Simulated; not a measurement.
Input file for the program:

Input:
```yaml
crystal:
  lattice:
    - [3.3511943929, 0.0, 0.0]
    - [0.0, 3.3511943929, 0.0]
    - [0.0, 0.0, 3.3511943929]
  atoms:
    - { symbol: Y, position: [0.5, 0.5, 0.5] }
    - { symbol: Rh, position: [0.0, 0.0, 0.0] }
kpoints:
  mp_grid: { grid: [12, 12, 12] }
  band_path:
    path:
      - [[0.0, 0.0, 0.0], [0.0, 0.5, 0.0], [0.5, 0.5, 0.0], [0.0, 0.0, 0.0], [0.5, 0.5, 0.5], [0.0, 0.5, 0.0]]  # Γ-X-M-Γ-R-X
      - [[0.5, 0.5, 0.5], [0.5, 0.5, 0.0]]  # R-M
    npoints: 18
basis: { xc_grid: 2 }
hamiltonian:
  xc: lda
  pseudopotentials: { kind: paw }
scf:
  n_extra_bands: 8
  convergence: { dr2_threshold: 0.0000000001 }
  occupations: { method: gaussian, width: 0.1 }
checkpoint: { write: metal.run }
output:
  forces: true
  stress: true
  eigenvalues: true
  cutoff_correction: 700 eV
  dos:
    e_range: [-15.0, 12.0]
    de: 0.05
    nscf_kmesh: { grid: [19, 19, 19] }
    projected: { site_lists: { cell: [Rh, Y] } }
```

Output (shortened):

```
Pseudopotential: Y, paw, valence charge 11
Pseudopotential: Rh, paw, valence charge 17
Functional definition: SPW92
Crystal: 2 atoms, lattice volume = 37.636 Å³
Basis set: ecut = 420 eV, 739 PW (Γ), exchange–correlation on 48×48×48 points (8 copies of the dense FFT grid, shifted against one another)
Bands: 22, of which v1, the nominal top of the filled ones, is band 14 counted from 1 (13 counted from 0)
Symmetry: 48 space group operations
Space group: Pm-3m (ITA 221), of the structure as read, at distance tolerance 3.4e-5 Å
k-points: 84 of 1728
SCF iter   1: F=—  HF=-10025.864583 eV  |F-HF|=—  |Δ(HF+E_count)|=         —  Δρ=1.12e-2  dr2=5.41e-2  ethr=1.77e-3  ⟨swp⟩=5.0  Hψ=7657  notcnv=0  defer=34
preconditioner: auto → none
SCF iter   2: F=—  HF=-10025.861202 eV  |F-HF|=—  |Δ(HF+E_count)|=   3.38e-3  Δρ=6.79e-3  dr2=2.32e-2  ethr=1.93e-4  ⟨swp⟩=1.0  Hψ=2520  notcnv=0  defer=42
SCF iter   3: F=—  HF=-10025.858080 eV  |F-HF|=—  |Δ(HF+E_count)|=   3.12e-3  Δρ=1.02e-3  dr2=4.05e-4  ethr=8.29e-5  ⟨swp⟩=1.0  Hψ=1668  notcnv=0  defer=42
SCF iter   4: F=—  HF=-10025.858048 eV  |F-HF|=—  |Δ(HF+E_count)|=   3.18e-5  Δρ=2.75e-4  dr2=2.12e-5  ethr=1.45e-6  ⟨swp⟩=2.1  Hψ=2083  notcnv=0  defer=42
SCF iter   5: F=—  HF=-10025.858043 eV  |F-HF|=—  |Δ(HF+E_count)|=   5.57e-6  Δρ=2.89e-5  dr2=1.68e-7  ethr=7.58e-8  ⟨swp⟩=2.2  Hψ=2322  notcnv=0  defer=42
SCF iter   6: F=—  HF=-10025.858042 eV  |F-HF|=—  |Δ(HF+E_count)|=   1.06e-6  Δρ=4.41e-6  dr2=3.83e-9  ethr=6.02e-10  ⟨swp⟩=2.5  Hψ=2745  notcnv=0  defer=42
SCF iter   7: F=-10025.858042 eV  HF=-10025.858042 eV  |F-HF|=1.09e-11  |Δ(HF+E_count)|=  1.89e-10  Δρ=4.65e-7  dr2=2.78e-11  ethr=1.00e-12  ⟨swp⟩=6.7  Hψ=8142  notcnv=0
SCF 1 converged in 7 iterations: F = -10025.858042 eV  dr2 = 2.78e-11
NSCF: frozen V_eff on 110 k-points
NSCF: frozen V_eff on 220 k-points
SCF converged after 7 iterations
Free energy (F): -10025.858042 eV
Harris-Foulkes:  -10025.858042 eV  (|F-HF|=1.09e-11)
Internal energy: -10025.851182 eV  (E = F + TS)
E sigma→0 (E₀):  -10025.854612 eV
Entropy (-TS):   -0.006859 eV (-3.430 meV/atom)
Estimated correction to a cutoff of 700 eV: -0.001924 eV
Fermi energy:    16.278633 eV
--- Per-component energies (eV) ---
  E_band       = -221.572790
  E_kinetic    = 885.025914
  E_local      = -2491.639478  (includes V_loc(G=0)·N_el)
  E_nonlocal   = 417.585737
  E_hartree    = 890.202131
  E_xc         = -394.355550
  E_vxc        = -479.354403  (∫ρ·V_xc dr)
  E_paw        = -6189.998531  (= ΣΔE_a)
  E_vpaw       = -333.595474  (= ΣTr[D̂ρ^β])
  E_aug_tail   = 0.000779  (compensation charges beyond the density's cutoff)
  E_ewald      = -3143.624253
  E_core_change = 0.952068  (= ΣΔE_core)
  E_smearing   = -0.006859  (= −TS)
  E_closure    = 0.000000  (closes the sum)
  Σ components = -10025.858042   (vs F -10025.858042, Δ=0.00e0)
  [band-id]    e_kinetic+e_local+e_nonlocal+2·e_hartree+e_vxc+e_vpaw+e_augmentation_tail = -221.572663   (vs E_band -221.572790, Δ=1.27e-4)
--- Forces (eV/Å), atoms counted from 1 ---
  atom   1  Y      0.00000000     0.00000000     0.00000000
  atom   2  Rh     0.00000000     0.00000000     0.00000000
  max |Σ_I F_I| component: 0.0 eV/Å
--- Stress (GPa, compression-positive) ---
       -0.000336       0.000000       0.000000
        0.000000      -0.000336       0.000000
        0.000000       0.000000      -0.000336
  P = ⅓ Tr σ = -0.0003 GPa (-0.003 kbar)
--- Band table (eV; the first three rows and the last of 84) ---
  k-point 0: bands = ["-61.6618", "-29.6366", "-29.6366", "-29.6366", "-25.6122", "-5.4537", "-5.4537", "-5.4537", "10.2364", "12.0827", "12.0827", "14.5008", "14.5008", "14.5008", "18.5567", "18.5567", "22.4821", "22.4821", "22.4821", "24.5238", "24.5238", "24.5238"]
  k-point 1: bands = ["-61.6617", "-29.6398", "-29.6363", "-29.6363", "-25.6074", "-5.5014", "-5.4515", "-5.4515", "10.3787", "12.1359", "12.1814", "14.4880", "14.4880", "14.5234", "18.4357", "18.6015", "21.8457", "21.8457", "22.4169", "24.1435", "25.2767", "25.2767"]
  k-point 2: bands = ["-61.6613", "-29.6487", "-29.6357", "-29.6357", "-25.5943", "-5.6292", "-5.4454", "-5.4454", "10.7877", "12.2903", "12.4544", "14.4560", "14.4560", "14.5865", "18.1006", "18.6737", "20.8355", "20.8355", "22.2395", "23.3310", "26.6346", "26.6346"]
  k-point 83: bands = ["-61.6563", "-29.6668", "-29.6668", "-29.6668", "-25.4521", "-5.9517", "-5.9517", "-5.9517", "13.7754", "13.7754", "13.7754", "15.1432", "15.1432", "15.1432", "15.6088", "15.6088", "21.4054", "23.4528", "23.4528", "25.8668", "25.8668", "25.8668"]
```

Cost: about 12 core-seconds (a rough figure) on shared cores.

The first step of the workflow began from a Materials Project structure, measured or hypothetical; the Crystallography Open Database files this formula in space group No. 221, but the cells were not matched. Whether it is the stable phase at ambient conditions was not checked. Symmetry was held in the LDA relaxation; of distortions, only those at the zone centre were tested. The run is not spin-polarised. Scalar-relativistic: spin–orbit coupling is off unless named, which matters more the heavier the elements.

Potentials: the later of the program's two PAW sets.

The program is a plane-wave DFT code.
